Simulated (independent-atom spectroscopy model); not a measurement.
Calculated for a thin film: kinematic factor at the mean atomic weight, Rutherford cross section in the laboratory frame with L'Ecuyer screening, area = atoms × cross section. Energy loss, isotope splitting and nuclear resonances are left out, resolution is ideal, and atoms about as light as the ion give no peak. Conditions: 0.1 MeV ¹H ions, scattering angle 170°.

Question: Which composition gives this spectrum?

```csv
energy (keV),relative intensity
56.0,4.3
77.9,10.5
81.0,53.0
93.0,100.0
```

In this model the signal per atom, relative to the largest, is 0.0143 for the peak at 56.0, 0.105 for the peak at 77.9, 0.133 for the peak at 81.0, 1.00 for the peak at 93.0.

A. Li₄Mn₈O₉F₇
B. Li₂Mn₄OF₈
C. Li₃Mn₃O₄F₄
D. Li₃MnOF₄

Answer: D. Assignments: 56.0 Li, 77.9 O, 81.0 F, 93.0 Mn. Intensity over signal per atom gives Li 4.3/0.0143 ≈ 300, O 10.5/0.105 ≈ 100, F 53.0/0.133 ≈ 400, Mn 100.0/1.00 ≈ 100, in the ratio 3 : 1 : 4 : 1.
